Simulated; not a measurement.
The relaxed structure here is a generated cell of MgB2: the first start was made by a random draw of sites in a space group, and the end was not matched to a known phase here, so it may be hypothetical. Known forms of MgB2 include space group No. 191.

The end point of a relaxation of MgB2. Space group R-3m (No. 166). Computed with PBEsol (plane waves to 420 eV, PAW, scalar-relativistic).

```cif
data_B6Mg3
_chemical_formula_sum 'B6 Mg3'
_space_group_name_H-M_alt 'R-3m :H'
_space_group_IT_number 166
_space_group_name_Hall '-R 3 2"'
_cell_length_a 3.78999
_cell_length_b 3.78999
_cell_length_c 7.44929
_cell_angle_alpha 90.000
_cell_angle_beta 90.000
_cell_angle_gamma 120.000
loop_
_atom_site_label
_atom_site_type_symbol
_atom_site_symmetry_multiplicity
_atom_site_Wyckoff_symbol
_atom_site_fract_x
_atom_site_fract_y
_atom_site_fract_z
_atom_site_occupancy
B1 B 6 c 0.00000 0.00000 0.11374 1
Mg1 Mg 3 b 0.00000 0.00000 0.50000 1
```
(The calculation used a cell of 3 atoms; values per cell refer to that cell.)

For MgB2, the volume per atom is 10.30 Å³. The density is 2.47 g/cm³, the band gap is no gap (metallic) and the density of states at the Fermi level comes out as about 0.061 states/eV/atom (0.05 eV Fermi–Dirac broadening, 15×15×15 k-mesh). The shortest distances is B–B 1.69 Å; B–Mg 2.22 Å; Mg–Mg 3.31 Å and the k-mesh comes out as 15×15×15.

Band energies at high-symmetry points (eV from the Fermi level; labels of this space group; no spin-orbit coupling), from −5 eV up to 1.7 eV:

```json
[
 {"point": "Γ", "energies": "-0.52 0.34 0.34 0.71 0.71"},
 {"point": "T", "energies": "-2.76 -2.76 0.42"},
 {"point": "H2", "energies": "-4.94 -4.35"},
 {"point": "H0", "energies": "-4.94 -4.35"},
 {"point": "L", "energies": "-1.25 -0.43"},
 {"point": "S0", "energies": "-1.92"},
 {"point": "S2", "energies": "-1.92"},
 {"point": "F", "energies": "-4.37 -2.22 -0.19"}
]
```

No spin polarisation in the result.

The run could not lose the symmetry of its start: the end is stationary, and may be a saddle point rather than a minimum.
